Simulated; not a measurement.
Input and command of a calculation (plane waves; scalar-relativistic PAW potentials unless the input names others):

```yaml
crystal:
  lattice:
    - [2.5196845176, 0.0, 0.0]
    - [0.0, 2.5196845176, 0.0]
    - [0.0, 0.0, 26.1267440352]
  atoms:
    - { symbol: Cu, position: [0.5, 0.5, 0.325337133] }
    - { symbol: Cu, position: [0.0, 0.0, 0.3935310881] }
    - { symbol: Cu, position: [0.5, 0.5, 0.4617595493] }
    - { symbol: Cu, position: [0.0, 0.0, 0.5301405392] }
    - { symbol: Cu, position: [0.5, 0.5, 0.5961312211] }
    - { symbol: B, position: [0.8333333333, 0.8333333333, 0.6654131527] }
basis:
  ecutwfc: 420
  xc_grid: 3
kpoints:
  mp_grid: { grid: [11, 11, 1] }
hamiltonian:
  xc: pbesol
scf:
  occupations: { method: gaussian, width: 0.1 }
output:
  forces: true
  eigenvalues: true
  stress: true
efield:
  axis: 3
  dipole_correction: true
  ramp_width: 0.04
```

```bash
dft run input.yaml --threads 2 --pin off --max-ram 5120MiB --backend cpu --events-out ev --progress --plain --runs-dir out
```

Abridged log:
```
Basis set: ecut = 420 eV, 3215 PW (Γ), exchange–correlation on 54×54×540 points (27 copies of the dense FFT grid, shifted against one another)
Bands: 59, of which v1, the nominal top of the filled ones, is band 49 counted from 1 (48 counted from 0)
Symmetry: 2 space group operations
k-points: 36 of 121 (time reversal used)
SCF iter   1: F=—  HF=-33092.570418 eV  |F-HF|=—  |Δ(HF+E_count)|=         —  Δρ=1.19e-2  dr2=1.86e-1  ethr=1.77e-3  p=-0.037 e·Å  D=-4.03e-2 V/Å  ΔV_dip=1.05 eV  dr2_dipole=1.44e-2  V_vac-E_F(+/−)=5.62/4.57 eV  ⟨swp⟩=9.0  Hψ=9359  notcnv=0  defer=29
efield: sawtooth ramp at fractional position 0.9754 (placed from the atoms, in the widest stretch of the axis that holds none; the zero of the levels goes with the place), width 0.0400; the density the first Hamiltonian is built on has a dipole p = -0.037 e·Å; the dipole correction subtracts the counter field D = -4.03e-2 V/Å, which shifts the + side's vacuum level by +1.05 eV against the − side's; the planar-averaged density in the ramp window peaks in size at 4.3e-5 e/Å³
SCF iter   2: F=—  HF=-33092.743756 eV  |F-HF|=—  |Δ(HF+E_count)|=   1.73e-1  Δρ=2.91e-2  dr2=7.63e-1  ethr=1.89e-4  p=-0.038 e·Å  D=-4.14e-2 V/Å  ΔV_dip=1.08 eV  dr2_dipole=1.13e-2  V_vac-E_F(+/−)=5.87/4.78 eV  ⟨swp⟩=2.8  Hψ=4782  notcnv=0  defer=118  recentre
SCF iter   3: F=—  HF=-33092.549391 eV  |F-HF|=—  |Δ(HF+E_count)|=   1.94e-1  Δρ=3.49e-3  dr2=1.87e-2  ethr=1.89e-4  p=-0.039 e·Å  D=-4.22e-2 V/Å  ΔV_dip=1.10 eV  dr2_dipole=1.77e-3  V_vac-E_F(+/−)=5.79/4.69 eV  ⟨swp⟩=2.7  Hψ=4099  notcnv=0  defer=118
SCF iter   4: F=—  HF=-33092.546788 eV  |F-HF|=—  |Δ(HF+E_count)|=   2.60e-3  Δρ=1.70e-3  dr2=6.30e-3  ethr=1.91e-5  p=-0.040 e·Å  D=-4.32e-2 V/Å  ΔV_dip=1.13 eV  dr2_dipole=8.34e-4  V_vac-E_F(+/−)=5.86/4.73 eV  ⟨swp⟩=2.7  Hψ=3892  notcnv=0  defer=113
SCF iter   5: F=—  HF=-33092.546168 eV  |F-HF|=—  |Δ(HF+E_count)|=   6.20e-4  Δρ=5.78e-4  dr2=8.95e-4  ethr=6.43e-6  p=-0.040 e·Å  D=-4.34e-2 V/Å  ΔV_dip=1.13 eV  dr2_dipole=1.76e-5  V_vac-E_F(+/−)=5.89/4.76 eV  ⟨swp⟩=2.1  Hψ=2827  notcnv=0  defer=113
SCF iter   6: F=—  HF=-33092.546185 eV  |F-HF|=—  |Δ(HF+E_count)|=   1.75e-5  Δρ=1.97e-4  dr2=2.52e-4  ethr=9.13e-7  p=-0.040 e·Å  D=-4.33e-2 V/Å  ΔV_dip=1.13 eV  dr2_dipole=6.59e-6  V_vac-E_F(+/−)=5.90/4.77 eV  ⟨swp⟩=2.1  Hψ=2896  notcnv=0  defer=113
SCF iter   7: F=—  HF=-33092.546209 eV  |F-HF|=—  |Δ(HF+E_count)|=   2.40e-5  Δρ=2.02e-4  dr2=6.46e-5  ethr=2.57e-7  p=-0.040 e·Å  D=-4.32e-2 V/Å  ΔV_dip=1.13 eV  dr2_dipole=1.82e-6  V_vac-E_F(+/−)=5.91/4.78 eV  ⟨swp⟩=2.2  Hψ=2979  notcnv=0  defer=113
SCF iter   8: F=—  HF=-33092.546212 eV  |F-HF|=—  |Δ(HF+E_count)|=   2.86e-6  Δρ=7.87e-5  dr2=2.01e-5  ethr=6.60e-8  p=-0.040 e·Å  D=-4.32e-2 V/Å  ΔV_dip=1.13 eV  dr2_dipole=2.86e-6  V_vac-E_F(+/−)=5.91/4.78 eV  ⟨swp⟩=2.0  Hψ=2886  notcnv=0  defer=113
SCF iter   9: F=—  HF=-33092.546214 eV  |F-HF|=—  |Δ(HF+E_count)|=   2.32e-6  Δρ=6.11e-5  dr2=4.62e-6  ethr=2.05e-8  p=-0.040 e·Å  D=-4.32e-2 V/Å  ΔV_dip=1.13 eV  dr2_dipole=1.90e-7  V_vac-E_F(+/−)=5.91/4.78 eV  ⟨swp⟩=2.0  Hψ=2930  notcnv=0  defer=113
SCF iter  10: F=—  HF=-33092.546214 eV  |F-HF|=—  |Δ(HF+E_count)|=   3.78e-7  Δρ=3.51e-5  dr2=2.64e-6  ethr=4.72e-9  p=-0.040 e·Å  D=-4.32e-2 V/Å  ΔV_dip=1.13 eV  dr2_dipole=5.75e-7  V_vac-E_F(+/−)=5.91/4.78 eV  ⟨swp⟩=2.5  Hψ=3503  notcnv=0  defer=113
SCF iter  11: F=—  HF=-33092.546214 eV  |F-HF|=—  |Δ(HF+E_count)|=   3.34e-7  Δρ=1.23e-5  dr2=3.74e-7  ethr=2.69e-9  p=-0.040 e·Å  D=-4.33e-2 V/Å  ΔV_dip=1.13 eV  dr2_dipole=8.49e-8  V_vac-E_F(+/−)=5.91/4.78 eV  ⟨swp⟩=1.8  Hψ=2560  notcnv=0  defer=113
SCF iter  12: F=-33092.546214 eV  HF=-33092.546214 eV  |F-HF|=5.48e-8  |Δ(HF+E_count)|=   1.83e-7  Δρ=3.87e-6  dr2=5.13e-8  ethr=1.02e-10  p=-0.040 e·Å  D=-4.33e-2 V/Å  ΔV_dip=1.13 eV  dr2_dipole=1.64e-8  V_vac-E_F(+/−)=5.91/4.78 eV  ⟨swp⟩=13.0  Hψ=11178  notcnv=0
SCF 1 converged in 12 iterations: F = -33092.546214 eV  dr2 = 5.13e-8
SCF converged after 12 iterations
Free energy (F): -33092.546214 eV
Harris-Foulkes:  -33092.546214 eV  (|F-HF|=5.48e-8)
Internal energy: -33092.526713 eV  (E = F + TS)
E sigma→0 (E₀):  -33092.536464 eV
Entropy (-TS):   -0.019501 eV (-3.250 meV/atom)
Fermi energy:    3.192821 eV
Dipole field:    D = -0.043077 V/Å  (p = -0.039487 e·Å, saw-weighted, corrected)
Work function:   Φ+ = 5.9061 eV   Φ− = 4.7807 eV
Levels:          The Fermi level and band energies are counted from a zero that moves with the ramp; work functions are not
--- Forces (eV/Å), atoms counted from 1 ---
  atom   1  Cu    -0.00005991    -0.00005991     0.20845863
  atom   2  Cu    -0.00002422    -0.00002422    -0.22983034
  atom   3  Cu    -0.00383084    -0.00383084     0.00250449
  atom   4  Cu    -0.00801096    -0.00801096    -0.32497195
  atom   5  Cu    -0.00633753    -0.00633753     1.31920387
  atom   6  B      0.01827140     0.01827140    -0.97539097
--- Stress (GPa, compression-positive) ---
       -4.238076       0.223172       0.058795
        0.223172      -4.238076       0.058795
        0.058795       0.058795      -1.422307
  P = ⅓ Tr σ = -3.2995 GPa (-32.995 kbar)
```

Apart from outputs and empty bands, the input differs from a reference run on usual settings in basis.xc_grid: not typed → 3. The reference, at the same geometry (not necessarily relaxed), gave pressure -3.30 GPa (averaged over a cell that holds vacuum), largest force 1.319 eV/Å, no gap on the mesh. This run converged in 12 SCF iterations (reference: 12) with an energy at zero smearing within 0.01 meV/atom of the reference's, pressure -3.30 GPa (averaged over a cell that holds vacuum), largest force 1.319 eV/Å, no gap on the mesh.

Time: 12 s on 2 threads of Intel(R) Xeon(R) 6975P-C (Granite Rapids), with other jobs on the host, peak memory 0.63 GiB.